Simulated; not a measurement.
CsSnBr₃:
```cif
data_Br3CsSn
_chemical_formula_sum 'Cs1 Sn1 Br3'
_space_group_name_H-M_alt 'P 1'
_space_group_IT_number 1
_cell_length_a 5.81925
_cell_length_b 5.81925
_cell_length_c 5.81925
_cell_angle_alpha 90.000
_cell_angle_beta 90.000
_cell_angle_gamma 90.000
loop_
_space_group_symop_operation_xyz
  'x, y, z'
loop_
_atom_site_label
_atom_site_type_symbol
_atom_site_fract_x
_atom_site_fract_y
_atom_site_fract_z
_atom_site_occupancy
Cs1 Cs 0.00000 0.00000 0.00000 1
Sn1 Sn 0.50000 0.50000 0.50000 1
Br1 Br 0.00000 0.50000 0.50000 1
Br2 Br 0.50000 0.50000 0.00000 1
Br3 Br 0.50000 0.00000 0.50000 1
```

Relaxed with r²SCAN.

Task: Decompose the optical modes at the zone centre into irreducible representations, and say which are infrared and Raman allowed.

Result: Point group m-3m: Γ_opt = 3T1u + T2u. Infrared: T1u. Raman: none.

Task: Assign frequencies (DFPT, plane-wave PAW r²SCAN; without the LO–TO term).

Result: T1u 24, T1u 37, T2u 38, T1u 59 cm⁻¹.

Space group Pm-3m (cubic perovskite). Symmetry was held in the r²SCAN relaxation; of distortions, only those at the zone centre were tested. Spin–orbit coupling is left out wherever it is not named.

Potentials: the later of the program's two PAW sets.
